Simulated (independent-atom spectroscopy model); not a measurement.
# Ion backscattering of Hf₉BW₄

Material: Hf₉BW₄, density 14.325 g/cm³ (from a DFT-relaxed cell). Simulated ion backscattering from a thin film (Rutherford cross sections with L'Ecuyer screening, mean atomic weights, no energy loss or resonances); ideal resolution, and atoms about as light as the ion give no peak.

Conditions: 1.5 MeV ⁴He ions, scattering angle 165°.

```
energy (keV)  assignment  relative intensity  kinematic factor  cross section (b/sr)
         325           B               0.041            0.2166                0.0448
        1373          Hf               100.0            0.9156                  12.1
        1377           W                46.9            0.9179                  12.8
```
